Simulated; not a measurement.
Polymorphs of Bi, each relaxed with DFT-r²SCAN with PAW potentials:

A: diamond (Fd-3m)
a = b = c = 7.235 Å, α = β = γ = 90.00°

| atom | site | symmetry | x | y | z |
|---|---|---|---|---|---|
| Bi | 8b | -43m | 0.5000 | 0.5000 | 0.5000 |

B: A7 (α-As type) (R-3m)
a = b = 4.535 Å, c = 12.372 Å, α = β = 90.00°, γ = 120.00°

```json
[
 {"atom": "Bi", "site": "6c", "symmetry": "3m", "x": "0.0000", "y": "0.0000", "z": "0.2316"}
]
```

C: fcc (Cu type) (Fm-3m)
a = 5.008 Å, b = 5.008 Å, c = 5.008 Å, α = 90.00°, β = 90.00°, γ = 90.00°

| atom | site | symmetry | x | y | z |
|---|---|---|---|---|---|
| Bi | 4a | m-3m | 0.0000 | 0.0000 | 0.0000 |

### Question
Rank these by energy per atom at 0 K (lowest first), as r²SCAN gives it.

### Answer
B (+0 meV/atom), A (+248 meV/atom), C (+312 meV/atom)

Typed or built starts, not in the databases checked: A; C. Not the usual ambient phase: A; C. Unstable at this level: A; C. All cells were relaxed under the symmetry of their starts (and spin orders); stability against distortions was not tested throughout. Spin–orbit coupling is left out wherever it is not named.

Energies hold the estimated change up to a 700 eV cutoff; steps of a few meV lie near the error of the meshes.

Potentials: the earlier of the program's two PAW sets.
